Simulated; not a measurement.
NbRu (rock salt), relaxed with PBEsol (plane waves, PAW): a = b = c = 5.134 Å, α = β = γ = 90.00°.

```
Quantity              Result
--------------------  ------
ΔH_f (eV/atom)          0.43
B₀ by P(V) fit (GPa)     206
```

The same phase is relaxed and computed with r²SCAN in the same code. What are the cell and these values now?

a = 5.1643 Å, b = 5.1643 Å, c = 5.1643 Å, α = 90.00°, β = 90.00°, γ = 90.00°.

* **ΔH_f (eV/atom)**: 0.34
* **B₀ by P(V) fit (GPa)**: 200

Typed or built starts, not in the databases checked: NbRu, rock salt. Unstable at this level: NbRu, rock salt with PBEsol; NbRu, rock salt with r²SCAN. All cells were relaxed under the symmetry of their starts (and spin orders); stability against distortions was not tested throughout. Rows with no word on spin ran without spin polarisation. Scalar-relativistic: spin–orbit coupling is off unless named, which matters more the heavier the elements.

Potentials: the earlier of the program's two PAW sets. The files were generated under PBE; for other functionals the program regenerates the frozen cores, and for LDA and PBEsol the local potential too.

The program is a plane-wave DFT code.

Formation energies count from the lowest solids of the elements computed at the same level, not from gases.
